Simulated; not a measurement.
**Property card for TeMo**

TeMo:
```cif
data_MoTe
_chemical_formula_sum 'Mo1 Te1'
_space_group_name_H-M_alt 'P 1'
_space_group_IT_number 1
_cell_length_a 3.29510
_cell_length_b 3.29510
_cell_length_c 3.29510
_cell_angle_alpha 90.000
_cell_angle_beta 90.000
_cell_angle_gamma 90.000
loop_
_space_group_symop_operation_xyz
  'x, y, z'
loop_
_atom_site_label
_atom_site_type_symbol
_atom_site_fract_x
_atom_site_fract_y
_atom_site_fract_z
_atom_site_occupancy
Mo1 Mo 0.00000 0.00000 0.00000 1
Te1 Te 0.50000 0.50000 0.50000 1
```

Space group Pm-3m (No. 221), CsCl type; conventional cell a = 3.295 Å, b = 3.295 Å, c = 3.295 Å, α = 90.00°, β = 90.00°, γ = 90.00°.

Method: PBEsol in a plane-wave PAW code. Structure relaxed to zero pressure with the same functional. Other levels are named where they apply.

**Cell and energy**

```
Item                                                         Result
-----------------------------------------------------  ------------
Volume per atom                                            17.89 Å³
Density                                                 10.38 g/cm³
Formation energy from the elements (no fitted shifts)  0.25 eV/atom
```

**Electronic structure**

```
Property                                                                    Result
------------------------------------  --------------------------------------------
Electronic character                                             metallic (no gap)
Density of states at the Fermi level  0.77 states/eV per atom (mean over ±0.08 eV)
Gap with spin–orbit coupling                                       none (metallic)
```

**Mechanics**

```
Quantity                                                                      Result
--------------------------------------------  --------------------------------------
Bulk modulus (Birch–Murnaghan fit)                                           174 GPa
Pressure derivative B′                                                           4.6
Elastic constants (relaxed ions, GPa)               C11 = 341, C12 = 90.4, C44 = 106
Mechanical stability                          stable (all eigenvalues of C positive)
Hill bulk and shear moduli                                           174 and 113 GPa
Young's modulus                                                              279 GPa
Poisson's ratio                                                                 0.23
Debye temperature from the elastic constants                                   417 K
```

**Phonons**

```
Item                                           Result
-----------------------------  ----------------------
Highest zone-centre frequency               147 cm^-1
Zone-centre stability          no imaginary mode at Γ
```

The start of the workflow was typed in or built on a structure type; neither database checked (COD, Materials Project) lists it. Its standing as an ambient phase is unchecked. The PBEsol relaxation kept the symmetry of its start. The run is not spin-polarised. Its formation energy is positive at this level, so the cell may be metastable or incomplete. As this level gives no gap, shear constants depend on the k-mesh and smearing (Fermi–Dirac, 0.1 eV here). As this level gives no gap, phonon frequencies hold no LO–TO term and depend on the k-mesh and smearing (Fermi–Dirac, 0.1 eV here). The references are the lowest solids computed at this level, not always the standard phases. Scalar-relativistic: spin–orbit coupling is off unless named, which matters more the heavier the elements.

Potentials: the earlier of the program's two PAW sets. The files were generated under PBE; for other functionals the program regenerates the frozen cores, and for LDA and PBEsol the local potential too.
